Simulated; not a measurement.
Input:

NaCuO2:
Space group C2/m (No. 12); a = 6.3879 Å, b = 2.7292 Å, c = 6.0768 Å, α = 90.00°, β = 120.75°, γ = 90.00°

| atom | site | symmetry | x | y | z |
|---|---|---|---|---|---|
| Na | 2c | 2/m | 0.5000 | 0.5000 | 0.5000 |
| Cu | 2a | 2/m | 0.0000 | 0.0000 | 0.0000 |
| O | 4i | m | 0.0681 | 0.5000 | 0.2270 |
(The calculation used a cell of 4 atoms; values per cell refer to that cell.)

This is the r²SCAN-relaxed structure.

Problem. All from the unnamed program at the r²SCAN level (PAW), unless another level is named. Estimate the hole effective mass.

Solution. 1.7, 2.9, 10 mₑ (principal values).

Problem. What about the band gap?

Solution. 0.86 eV (indirect).

Problem. Give the weight of the valence-edge state by species (Voronoi cells).

Solution. O 65 %, Cu 33 %.

Problem. Next, the weight of the conduction-edge state by species (Voronoi cells)?

Solution. Cu 50 %, O 43 %, Na 6 %.

The workflow started from a Materials Project entry (that database holds measured and hypothetical structures alike); the Crystallography Open Database files this formula in space group No. 12, but the cells were not matched. Whether it is the stable phase at ambient conditions was not checked. The cell was relaxed with r²SCAN under the symmetry of its start; of distortions, only those at the zone centre were tested. No spin polarisation was allowed. No Hubbard U is applied.

Potentials: the later of the program's two PAW sets.
